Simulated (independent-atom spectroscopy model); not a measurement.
**X-ray reflectivity of TaN / InP**

Calculated: specular X-ray reflectivity by Parratt recursion with Névot-Croce roughness and Henke factors; no beam divergence or background; θ is the grazing angle of incidence, not 2θ. Photon energy 8047.8 eV; layers from the top.

| layer | density (g/cm³) | thickness (nm) | roughness of its top (nm) |
| --- | --- | --- | --- |
| TaN | 12.79 | 1.95 | 0.56 |
| InP | 4.81 | substrate | 0.56 |

(θ (°), log₁₀ R): (0.100, -0.02), (0.150, -0.03), (0.200, -0.05), (0.250, -0.08), (0.300, -0.25), (0.350, -0.66), (0.400, -0.90), (0.450, -1.09), (0.500, -1.24), (0.550, -1.38), (0.600, -1.50), (0.650, -1.62), (0.700, -1.74), (0.750, -1.84), (0.800, -1.95), (0.850, -2.06), (0.900, -2.16), (0.950, -2.26), (1.000, -2.37), (1.050, -2.47), (1.100, -2.58), (1.150, -2.69), (1.200, -2.80), (1.250, -2.91), (1.300, -3.02), (1.350, -3.14), (1.400, -3.26), (1.450, -3.38), (1.500, -3.51), (1.550, -3.64), (1.600, -3.77), (1.650, -3.91), (1.700, -4.05), (1.750, -4.20), (1.800, -4.36), (1.850, -4.52), (1.900, -4.69), (1.950, -4.87), (2.000, -5.06), (2.050, -5.26), (2.100, -5.46), (2.150, -5.66), (2.200, -5.86), (2.250, -6.04), (2.300, -6.17), (2.350, -6.26), (2.400, -6.29), (2.450, -6.30), (2.500, -6.30), (2.550, -6.31), (2.600, -6.31), (2.650, -6.33), (2.700, -6.36), (2.750, -6.39), (2.800, -6.44), (2.850, -6.49), (2.900, -6.55), (2.950, -6.61), (3.000, -6.68), (3.050, -6.76)

The reflectivity stays below one half from 0.35° on. Away from its ends the grid shows no minima deeper than 0.02 in log₁₀ R, and log₁₀ R is -6.8 at 3.05°.
